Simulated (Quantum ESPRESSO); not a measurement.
**Band energies of GaSe monolayer**

```
CELL_PARAMETERS angstrom
      3.74952     0.00000     0.00000
     -1.87476     3.24718     0.00000
      0.00000     0.00000    18.50000
ATOMIC_POSITIONS crystal
  Ga 0.00000 0.00000 0.93430
  Ga 0.00000 0.00000 0.06570
  Se 0.66667 0.33333 0.12878
  Se 0.66667 0.33333 0.87122
```

PBE (Quantum ESPRESSO, PseudoDojo norm-conserving, 86 Ry, no spin-orbit coupling); path ΓMKΓ; energies in eV from the valence-band maximum.

| k (1/Å) | point | band 25 | band 26 | band 27 | band 28 | band 29 | band 30 | band 31 | band 32 |
|---|---|---|---|---|---|---|---|---|---|
| 0.00 | Γ | -0.56 | -0.56 | -0.43 | -0.43 | -0.11 | 2.11 | 3.06 | 4.82 |
| 0.11 |  | -0.85 | -0.70 | -0.61 | -0.48 | -0.05 | 2.36 | 3.29 | 4.64 |
| 0.21 |  | -1.47 | -1.28 | -0.77 | -0.61 | -0.01 | 2.85 | 3.64 | 4.45 |
| 0.32 |  | -2.15 | -1.82 | -0.98 | -0.80 | -0.02 | 3.20 | 3.40 | 4.84 |
| 0.54 |  | -3.17 | -2.12 | -1.45 | -1.22 | -0.27 | 2.68 | 3.06 | 5.13 |
| 0.65 |  | -3.33 | -2.01 | -1.64 | -1.40 | -0.55 | 2.49 | 2.80 | 4.90 |
| 0.75 |  | -3.28 | -1.87 | -1.79 | -1.54 | -0.89 | 2.41 | 2.56 | 4.70 |
| 0.97 | M | -3.07 | -1.92 | -1.71 | -1.66 | -1.32 | 2.33 | 2.38 | 4.44 |
| 1.08 |  | -3.08 | -2.08 | -1.97 | -1.60 | -1.32 | 2.53 | 2.57 | 4.57 |
| 1.19 |  | -3.20 | -2.47 | -2.34 | -1.55 | -1.32 | 2.86 | 2.92 | 4.63 |
| 1.41 |  | -3.79 | -3.37 | -2.24 | -1.48 | -1.43 | 2.67 | 3.41 | 4.71 |
| 1.53 | K | -3.91 | -3.50 | -2.13 | -1.57 | -1.40 | 2.58 | 3.46 | 4.75 |
| 1.63 |  | -3.82 | -3.40 | -2.26 | -1.44 | -1.43 | 2.66 | 3.45 | 4.70 |
| 1.83 |  | -3.21 | -2.83 | -2.80 | -1.65 | -0.87 | 3.11 | 3.51 | 4.41 |
| 1.93 |  | -3.03 | -2.78 | -2.39 | -1.81 | -0.57 | 3.34 | 3.60 | 4.33 |
| 2.03 |  | -3.08 | -2.31 | -1.97 | -1.96 | -0.33 | 3.46 | 3.68 | 4.40 |
| 2.24 |  | -2.53 | -2.01 | -1.40 | -1.15 | -0.04 | 3.55 | 3.67 | 4.42 |
| 2.34 |  | -1.99 | -1.72 | -1.03 | -0.84 | 0.00 | 3.25 | 3.89 | 4.21 |
| 2.44 |  | -1.38 | -1.21 | -0.77 | -0.61 | -0.01 | 2.81 | 3.71 | 4.32 |
| 2.64 | Γ | -0.56 | -0.56 | -0.43 | -0.43 | -0.11 | 2.11 | 3.06 | 4.82 |

The PBE gap is indirect, 2.11 eV, from 73 % of the way from K to Γ to Γ; the smallest direct gap is 2.22 eV. Another valence extremum on the path lies within 0.02 eV, too close to call. The valence-band maximum lies 5.78 eV below the vacuum level.

Spin-orbit splittings are left out.

Geometry relaxed with PBEsol.
